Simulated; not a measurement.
Infrared lines of transverse zone-centre modes from the unnamed program at the PBEsol level (PAW):

ω (cm⁻¹): 243 (m), 289 (m), 371 (w), 409 (w), 578 (w), 858 (vs), 970 (m)

**Question.** Which compound is it?
(A) Al2ZnO4, spinel
(B) HfSiO4, I4_1/amd (Hf on 4a, Si on 4b, O on 16h)
(C) InN, P6_3mc (In on 2a, In on 2b, N on 2a, N on 2b)
(D) MgGa2O4, spinel

**Answer.** B, HfSiO4, I4_1/amd (Hf on 4a, Si on 4b, O on 16h)

The PBEsol relaxation kept the symmetry of its start. No spin polarisation was allowed. Scalar-relativistic: spin–orbit coupling is off unless named, which matters more the heavier the elements.

Potentials: the later of the program's two PAW sets.
